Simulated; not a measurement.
SbSI (space group Pnma)

Space group Pnma (No. 62); a = 8.884 Å, b = 4.110 Å, c = 10.494 Å, α = β = γ = 90.00°

```
atom  site  symmetry       x       y       z
----  ----  --------  ------  ------  ------
Sb      4c       .m.  0.1074  0.7500  0.1245
S       4c       .m.  0.1520  0.2500  0.9604
I       4c       .m.  0.4846  0.2500  0.1784
```

This relaxed cell (volume V₀) is scaled evenly in all directions, its shape held. The atoms relax within the cell's symmetry.

Level of theory: r2SCAN (plane waves to 500 eV, PAW, scalar-relativistic). k mesh 3×7×3 (Γ-centred), Fermi-Dirac smearing 0.05 eV. Energies are smeared free energies. Compression counts positive. SbSI was relaxed with its symmetry unable to fall. Spin-orbit coupling is left out, though I and Sb are heavy. The zero of ΔE is the relaxed starting cell.

Task: Predict the ΔE (kJ/mol of atoms) and P (GPa) at V/V₀ = 0.955, 0.970, 0.985, 1.030, 1.045.

Result: 
```csv
V/V₀,ΔE (kJ/mol of atoms),P (GPa)
0.955,0.35,0.85
0.970,0.15,0.54
0.985,0.04,0.25
1.030,0.12,-0.41
1.045,0.27,-0.57
```

(Under strain, the slope of the energy per volume gives the stress and its curvature an elastic modulus.)
